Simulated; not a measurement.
TlF built on the CsCl prototype (r2SCAN geometry), in the program:

```xyz
2
Lattice="3.3601 0.0000 0.0000 0.0000 3.3601 0.0000 0.0000 0.0000 3.3601" Properties=species:S:1:pos:R:3 pbc="T T T"
Tl    0.0000    0.0000    0.0000
F     1.6800    1.6800    1.6800
```

G0W0@PBE with 142 empty bands, a screening cutoff of 140 eV and a 4×4×4 mesh (PAW, contour deformation) gives 2.588 eV over the mesh points, from a PBE gap of 1.409 eV; it sums over 152 bands with 147 plane waves in the screening and a wave cutoff of 420 eV. G0W0 here is at a finite number of bands, screening cutoff and k mesh, not at the basis limit. Note: simulated data, non-magnetic, for a generated structure that need not be the stable one.

Problem. Another run gave a Kohn-Sham gap of 1.409 eV and a G0W0 gap of 2.322 eV, summing over 71 bands with 81 plane waves in the screening and a wave cutoff of 420 eV. What was changed?

Solution. Empty bands 61, screening cutoff 80 eV. 

Problem. Estimate the gap with empty bands 262, screening cutoff 210 eV.

Solution. 2.676 eV (+0.088 eV), from a Kohn-Sham gap of 1.409 eV.

Problem. Estimate the gap with starting point LDA.

Solution. 2.515 eV (-0.073 eV), from a Kohn-Sham gap of 1.331 eV.

Spin-orbit coupling is left out; in compounds of Pb, Bi, Tl or Hg it can lower a gap by up to about 1 eV, split its edges or invert the bands.

With a shallow d shell on the cation, G0W0 converges slowly in bands and cutoff, so these values are in doubt.

Run times: 4 timed runs behind this (inputs of 2 atoms) needed 3.1 to 32 s of wall time each, on 2 threads of Arm Neoverse V2. Launch command: `dft run input.yaml --threads 2 --pin off --max-ram 3686MiB --backend cpu --events-out ev --progress --plain --runs-dir out`. The hosts were shared with other jobs. The program was a development build.
